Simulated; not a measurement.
TiAl (L1₀ or tetragonal B2), relaxed with LDA (plane waves, PAW): a = b = 2.765 Å, c = 4.003 Å, α = β = γ = 90.00°.

```
Property              Result
--------------------  ------
ΔH_f (eV/atom)         -0.41
B₀ by P(V) fit (GPa)     127
```

Task: The same phase is relaxed and computed with PBE in the same code. What are the cell and these values now?

Result: a = b = 2.8216 Å, c = 4.0772 Å, α = β = γ = 90.00°.

* **ΔH_f (eV/atom)**: -0.40
* **B₀ by P(V) fit (GPa)**: 114

All cells were relaxed under the symmetry of their starts (and spin orders); stability against distortions was not tested throughout. Rows with no word on spin ran without spin polarisation.

Potentials: the earlier of the program's two PAW sets. The files were generated under PBE; for other functionals the program regenerates the frozen cores, and for LDA and PBEsol the local potential too.

The program is a plane-wave DFT code.

Formation energies count from the lowest solids of the elements computed at the same level, not from gases.
